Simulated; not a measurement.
TiGeO₃ in space group P4mm (No. 99; Ti on 1b, Ge on 1a, O on 1b, O on 2c) at seven volumes, the unnamed program at the PBEsol level (PAW), shape and atoms relaxed at each. One row is withheld.

```
V (Å³/atom)  P (GPa)  gap on the k-mesh (eV)
-----------  -------  ----------------------
11.266          8.36                    1.43
11.638          4.74                    1.46
12.009          2.07                    1.50
12.381          0.00                    1.55
12.752         -1.62                    1.61
13.124         -2.88                    1.68
13.495             ?                       ?
```

Problem. Fit the shown pressures and predict the withheld one.

Solution. Third-order Birch–Murnaghan: P = (3/2)B₀(x^(7/2) − x^(5/2))[1 + (3/4)(B′ − 4)(x − 1)] with x = (V₀/V)^(2/3). Least squares on the six rows gives V₀ = 12.373 Å³/atom, B₀ = 61.61 GPa, B′ = 8.04. At V = 13.495, x = 0.9438 and P = -3.73 GPa. The run itself gave -3.81 GPa.

Problem. Do the same for the gap.

Solution. A parabola in y = ln(V/V₀) gives E_g = 1.55 + (1.8)y + (6)y² eV; at y = 0.0868 that is 1.76 eV. The run gave 1.76 eV.

The start of the workflow was typed in or built on a structure type; neither database checked (COD, Materials Project) lists it. Its standing as an ambient phase is unchecked. The PBEsol relaxation kept the symmetry of its start. At this level the phase is dynamically unstable (imaginary phonons). The workflow began spin-polarised and lost its moments. Spin–orbit coupling is left out wherever it is not named.

Potentials: the earlier of the program's two PAW sets. The files were generated under PBE; for other functionals the program regenerates the frozen cores, and for LDA and PBEsol the local potential too.
